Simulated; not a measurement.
A relaxation computed with an electronic-structure code, from input to last step.

```yaml
crystal:
  lattice:
    - [0.0, 4.4255333433, 4.4255333433]
    - [4.4255333433, 0.0, 4.4255333433]
    - [4.4255333433, 4.4255333433, 0.0]
  atoms:
    - { symbol: Nb, position: [0.0, 0.0, 0.0] }
    - { symbol: Hg, position: [0.25, 0.25, 0.25] }
    - { symbol: Hg, position: [0.75, 0.75, 0.75] }
    - { symbol: Hg, position: [0.5, 0.5, 0.5] }
    - { symbol: F, position: [0.2299, 0.7701, 0.7701] }
    - { symbol: F, position: [0.7701, 0.2299, 0.7701] }
    - { symbol: F, position: [0.7701, 0.2299, 0.2299] }
    - { symbol: F, position: [0.2299, 0.7701, 0.2299] }
    - { symbol: F, position: [0.7701, 0.7701, 0.2299] }
    - { symbol: F, position: [0.2299, 0.2299, 0.7701] }
basis:
  ecutwfc: 420
kpoints:
  mp_grid: { grid: [4, 4, 4] }
hamiltonian:
  xc: pbe
scf:
  occupations: { method: gaussian, width: 0.1 }
  lower_state_search: "off"
output:
  forces: true
  stress: true
  eigenvalues: true
relax:
  adjacent_minimum: "off"
  f_tol: 0.04
  max_steps: 70
  cell: { stress_tol: 0.4 }
```

```bash
dft run input.yaml --threads 1 --pin off --max-ram 2560MiB --backend cpu --events-out ev --progress --plain --runs-dir out
```

Method: DFT PBE, scalar-relativistic, plane waves, PAW.

Of 11 frames 10 are shown, positions in Å and forces in eV/Å; the SCF threshold varies from step to step. Steps run on the plane waves of an earlier cell, with a Pulay correction in the pressure. The basis is chosen afresh for the last frame, the zero of the energies, and at times for earlier ones too; energy and pressure can step there, also at an unchanged geometry. Here that happened at steps 6 (-26 meV/atom, 2.0 GPa), 9 (-7 meV/atom, 0.6 GPa); frames between the last choice of the basis and such a step carry an error that grows, as the cell changes, to that size.

```xyz
10
Lattice="0.0000 4.4255 4.4255 4.4255 0.0000 4.4255 4.4255 4.4255 0.0000" Properties=species:S:1:pos:R:3:forces:R:3 pbc="T T T" step=1 free_energy_over_end_meV_per_atom=246.67 pressure_GPa=1.03
Nb    0.0000    0.0000    0.0000    0.0000    0.0000    0.0000
Hg    2.2128    2.2128    2.2128    0.0000    0.0000    0.0000
Hg    6.6383    6.6383    6.6383    0.0000    0.0000    0.0000
Hg    4.4255    4.4255    4.4255    0.0000    0.0000    0.0000
F     6.8162    4.4255    4.4255    2.4078    0.0000    0.0000
F     4.4255    6.8162    4.4255    0.0000    2.4078    0.0000
F     2.0349    4.4255    4.4255   -2.4078    0.0000    0.0000
F     4.4255    2.0349    4.4255    0.0000   -2.4078    0.0000
F     4.4255    4.4255    6.8162    0.0000    0.0000    2.4078
F     4.4255    4.4255    2.0349    0.0000    0.0000   -2.4078
10
Lattice="0.0000 4.6096 4.6096 4.6096 0.0000 4.6096 4.6096 4.6096 0.0000" Properties=species:S:1:pos:R:3:forces:R:3 pbc="T T T" step=2 free_energy_over_end_meV_per_atom=61.25 pressure_GPa=-0.43
Nb    0.0000    0.0000    0.0000    0.0000    0.0000    0.0000
Hg    2.3048    2.3048    2.3048    0.0000    0.0000    0.0000
Hg    6.9144    6.9144    6.9144    0.0000    0.0000    0.0000
Hg    4.6096    4.6096    4.6096    0.0000    0.0000    0.0000
F     7.2691    4.6096    4.6096    1.0135    0.0000    0.0000
F     4.6096    7.2691    4.6096    0.0000    1.0135    0.0000
F     1.9501    4.6096    4.6096   -1.0135    0.0000    0.0000
F     4.6096    1.9501    4.6096    0.0000   -1.0135    0.0000
F     4.6096    4.6096    7.2691    0.0000    0.0000    1.0135
F     4.6096    4.6096    1.9501    0.0000    0.0000   -1.0135
10
Lattice="0.0000 4.6890 4.6890 4.6890 0.0000 4.6890 4.6890 4.6890 0.0000" Properties=species:S:1:pos:R:3:forces:R:3 pbc="T T T" step=3 free_energy_over_end_meV_per_atom=61.95 pressure_GPa=4.37
Nb    0.0000    0.0000    0.0000    0.0000    0.0000    0.0000
Hg    2.3445    2.3445    2.3445    0.0000    0.0000    0.0000
Hg    7.0335    7.0335    7.0335    0.0000    0.0000    0.0000
Hg    4.6890    4.6890    4.6890    0.0000    0.0000    0.0000
F     7.5094    4.6890    4.6890   -1.4760    0.0000    0.0000
F     4.6890    7.5094    4.6890    0.0000   -1.4760    0.0000
F     1.8686    4.6890    4.6890    1.4760    0.0000    0.0000
F     4.6890    1.8686    4.6890    0.0000    1.4760    0.0000
F     4.6890    4.6890    7.5094    0.0000    0.0000   -1.4760
F     4.6890    4.6890    1.8686    0.0000    0.0000    1.4760
10
Lattice="0.0000 4.7048 4.7048 4.7048 0.0000 4.7048 4.7048 4.7048 0.0000" Properties=species:S:1:pos:R:3:forces:R:3 pbc="T T T" step=4 free_energy_over_end_meV_per_atom=43.10 pressure_GPa=-0.49
Nb    0.0000    0.0000    0.0000    0.0000    0.0000    0.0000
Hg    2.3524    2.3524    2.3524    0.0000    0.0000    0.0000
Hg    7.0571    7.0571    7.0571    0.0000    0.0000    0.0000
Hg    4.7048    4.7048    4.7048    0.0000    0.0000    0.0000
F     7.4893    4.7048    4.7048    0.1586    0.0000    0.0000
F     4.7048    7.4893    4.7048    0.0000    0.1586    0.0000
F     1.9202    4.7048    4.7048   -0.1586    0.0000    0.0000
F     4.7048    1.9202    4.7048    0.0000   -0.1586    0.0000
F     4.7048    4.7048    7.4893    0.0000    0.0000    0.1586
F     4.7048    4.7048    1.9202    0.0000    0.0000   -0.1586
10
Lattice="0.0000 4.7025 4.7025 4.7025 0.0000 4.7025 4.7025 4.7025 0.0000" Properties=species:S:1:pos:R:3:forces:R:3 pbc="T T T" step=5 free_energy_over_end_meV_per_atom=42.77 pressure_GPa=-0.04
Nb    0.0000    0.0000    0.0000    0.0000    0.0000    0.0000
Hg    2.3513    2.3513    2.3513    0.0000    0.0000    0.0000
Hg    7.0538    7.0538    7.0538    0.0000    0.0000    0.0000
Hg    4.7025    4.7025    4.7025    0.0000    0.0000    0.0000
F     7.4899    4.7025    4.7025    0.0183    0.0000    0.0000
F     4.7025    7.4899    4.7025    0.0000    0.0183    0.0000
F     1.9152    4.7025    4.7025   -0.0183    0.0000    0.0000
F     4.7025    1.9152    4.7025    0.0000   -0.0183    0.0000
F     4.7025    4.7025    7.4899    0.0000    0.0000    0.0183
F     4.7025    4.7025    1.9152    0.0000    0.0000   -0.0183
10
Lattice="0.0000 4.7746 4.7746 4.7746 0.0000 4.7746 4.7746 4.7746 0.0000" Properties=species:S:1:pos:R:3:forces:R:3 pbc="T T T" step=7 free_energy_over_end_meV_per_atom=10.02 pressure_GPa=0.94
Nb    0.0000    0.0000    0.0000    0.0000    0.0000    0.0000
Hg    2.3873    2.3873    2.3873    0.0000    0.0000    0.0000
Hg    7.1620    7.1620    7.1620    0.0000    0.0000    0.0000
Hg    4.7746    4.7746    4.7746    0.0000    0.0000    0.0000
F     7.6327    4.7746    4.7746   -0.0024    0.0000    0.0000
F     4.7746    7.6327    4.7746    0.0000   -0.0024    0.0000
F     1.9166    4.7746    4.7746    0.0024    0.0000    0.0000
F     4.7746    1.9166    4.7746    0.0000    0.0024    0.0000
F     4.7746    4.7746    7.6327    0.0000    0.0000   -0.0024
F     4.7746    4.7746    1.9166    0.0000    0.0000    0.0024
10
Lattice="0.0000 4.8416 4.8416 4.8416 0.0000 4.8416 4.8416 4.8416 0.0000" Properties=species:S:1:pos:R:3:forces:R:3 pbc="T T T" step=8 free_energy_over_end_meV_per_atom=9.12 pressure_GPa=0.08
Nb    0.0000    0.0000    0.0000    0.0000    0.0000    0.0000
Hg    2.4208    2.4208    2.4208    0.0000    0.0000    0.0000
Hg    7.2624    7.2624    7.2624    0.0000    0.0000    0.0000
Hg    4.8416    4.8416    4.8416    0.0000    0.0000    0.0000
F     7.7656    4.8416    4.8416   -0.0089    0.0000    0.0000
F     4.8416    7.7656    4.8416    0.0000   -0.0089    0.0000
F     1.9176    4.8416    4.8416    0.0089    0.0000    0.0000
F     4.8416    1.9176    4.8416    0.0000    0.0089    0.0000
F     4.8416    4.8416    7.7656    0.0000    0.0000   -0.0089
F     4.8416    4.8416    1.9176    0.0000    0.0000    0.0089
10
Lattice="0.0000 4.8416 4.8416 4.8416 0.0000 4.8416 4.8416 4.8416 0.0000" Properties=species:S:1:pos:R:3:forces:R:3 pbc="T T T" step=9 free_energy_over_end_meV_per_atom=2.02 pressure_GPa=0.65
Nb    0.0000    0.0000    0.0000    0.0000    0.0000    0.0000
Hg    2.4208    2.4208    2.4208    0.0000    0.0000    0.0000
Hg    7.2624    7.2624    7.2624    0.0000    0.0000    0.0000
Hg    4.8416    4.8416    4.8416    0.0000    0.0000    0.0000
F     7.7656    4.8416    4.8416   -0.0104    0.0000    0.0000
F     4.8416    7.7656    4.8416    0.0000   -0.0104    0.0000
F     1.9176    4.8416    4.8416    0.0104    0.0000    0.0000
F     4.8416    1.9176    4.8416    0.0000    0.0104    0.0000
F     4.8416    4.8416    7.7656    0.0000    0.0000   -0.0104
F     4.8416    4.8416    1.9176    0.0000    0.0000    0.0104
10
Lattice="0.0000 4.8912 4.8912 4.8912 0.0000 4.8912 4.8912 4.8912 0.0000" Properties=species:S:1:pos:R:3:forces:R:3 pbc="T T T" step=10 free_energy_over_end_meV_per_atom=1.71 pressure_GPa=0.28
Nb    0.0000    0.0000    0.0000    0.0000    0.0000    0.0000
Hg    2.4456    2.4456    2.4456    0.0000    0.0000    0.0000
Hg    7.3368    7.3368    7.3368    0.0000    0.0000    0.0000
Hg    4.8912    4.8912    4.8912    0.0000    0.0000    0.0000
F     7.8638    4.8912    4.8912   -0.0066    0.0000    0.0000
F     4.8912    7.8638    4.8912    0.0000   -0.0066    0.0000
F     1.9185    4.8912    4.8912    0.0066    0.0000    0.0000
F     4.8912    1.9185    4.8912    0.0000    0.0066    0.0000
F     4.8912    4.8912    7.8638    0.0000    0.0000   -0.0066
F     4.8912    4.8912    1.9185    0.0000    0.0000    0.0066
10
Lattice="0.0000 4.8912 4.8912 4.8912 0.0000 4.8912 4.8912 4.8912 0.0000" Properties=species:S:1:pos:R:3:forces:R:3 pbc="T T T" step=11 free_energy_over_end_meV_per_atom=0.00 pressure_GPa=0.33
Nb    0.0000    0.0000    0.0000    0.0000    0.0000    0.0000
Hg    2.4456    2.4456    2.4456    0.0000    0.0000    0.0000
Hg    7.3368    7.3368    7.3368    0.0000    0.0000    0.0000
Hg    4.8912    4.8912    4.8912    0.0000    0.0000    0.0000
F     7.8638    4.8912    4.8912   -0.0068    0.0000    0.0000
F     4.8912    7.8638    4.8912    0.0000   -0.0068    0.0000
F     1.9185    4.8912    4.8912    0.0068    0.0000    0.0000
F     4.8912    1.9185    4.8912    0.0000    0.0068    0.0000
F     4.8912    4.8912    7.8638    0.0000    0.0000   -0.0068
F     4.8912    4.8912    1.9185    0.0000    0.0000    0.0068
```

The start puts this composition into another compound's structure type, which needn't suit it. The cell swells from 17.3 to 23.4 Å³ an atom, so the end can be far from any stable crystal. At the end the space group is Fm-3m (tolerance 0.05 Å).

It took 90 s on 1 thread of Arm Neoverse V1 (shared host), peak memory 0.53 GiB.

The k mesh is coarse. Spin–orbit coupling is left out, which can shift energies with elements as heavy as these. Spin polarisation was left out, and a magnetic state may lie lower.